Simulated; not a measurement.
## Data sheet: Mg2H6Os (DFT)

Mg2H6Os:
```yaml
crystal:
  lattice:
    - [0.00000, 3.30922, 3.30922]
    - [3.30922, 0.00000, 3.30922]
    - [3.30922, 3.30922, 0.00000]
  atoms:
    - { symbol: Mg, position: [0.75000, 0.75000, 0.75000] }
    - { symbol: Mg, position: [0.25000, 0.25000, 0.25000] }
    - { symbol: H, position: [0.74436, 0.74436, 0.25564] }
    - { symbol: H, position: [0.25564, 0.25564, 0.74436] }
    - { symbol: H, position: [0.25564, 0.74436, 0.74436] }
    - { symbol: H, position: [0.74436, 0.25564, 0.25564] }
    - { symbol: H, position: [0.74436, 0.25564, 0.74436] }
    - { symbol: H, position: [0.25564, 0.74436, 0.25564] }
    - { symbol: Os, position: [0.00000, 0.00000, 0.00000] }
```

Space group Fm-3m (No. 225); conventional cell a = b = c = 6.6184 Å, α = β = γ = 90.00°.

Method: PBEsol in a plane-wave PAW code. Geometry: relaxed at this level of theory. Other levels are named where they apply.

Cell and energy:

- Volume per atom = 8.05 Å³
- Density = 5.61 g/cm³
- Formation energy from the elements (no fitted shifts) = -0.39 eV/atom

Electronic structure:

Band gap: 3.25 eV (smallest direct gap 3.26 eV)
Valence-band maximum: at W
Conduction-band minimum: on the Γ–X line, 83 % of the way from Γ (6 equivalent valleys)
Electron effective mass: 0.53, 0.53, 2.4 mₑ (principal values)
Electron effective mass with spin–orbit coupling: 0.55, 0.55, 2.2 mₑ (principal values)
Hole effective mass with spin–orbit coupling: 4.0, 4.0, 12 mₑ (principal values)
HSE06 gap on the PBEsol cell: 4.63 eV
Gap with spin–orbit coupling: 3.10 eV

Mechanics:

* **Bulk modulus (Birch–Murnaghan fit)**: 82.4 GPa
* **Pressure derivative B′**: 4.0
* **Elastic constants (relaxed ions, GPa)**: C11 = 157, C12 = 45.2, C44 = 57.8
* **Mechanical stability**: stable (all eigenvalues of C positive)
* **Hill bulk and shear moduli**: 82.5 and 57.1 GPa
* **Young's modulus**: 139 GPa
* **Poisson's ratio**: 0.22
* **Debye temperature from the elastic constants**: 524 K

Dielectric response:

Electronic dielectric constant ε∞ (DFPT): 5.26
Born charges (a third of the trace): Mg +2.14, H -0.08, Os -3.82 e

The first step of the workflow began from a Materials Project structure, measured or hypothetical; the Crystallography Open Database copy checked does not list it. Its standing as an ambient phase is unchecked. The cell was relaxed with PBEsol under the symmetry of its start; its stability against distortions is not shown here. The run is not spin-polarised. The references are the lowest solids computed at this level, not always the standard phases (solids in place of the gases). Spin–orbit coupling is left out wherever it is not named.

Potentials: the later of the program's two PAW sets.
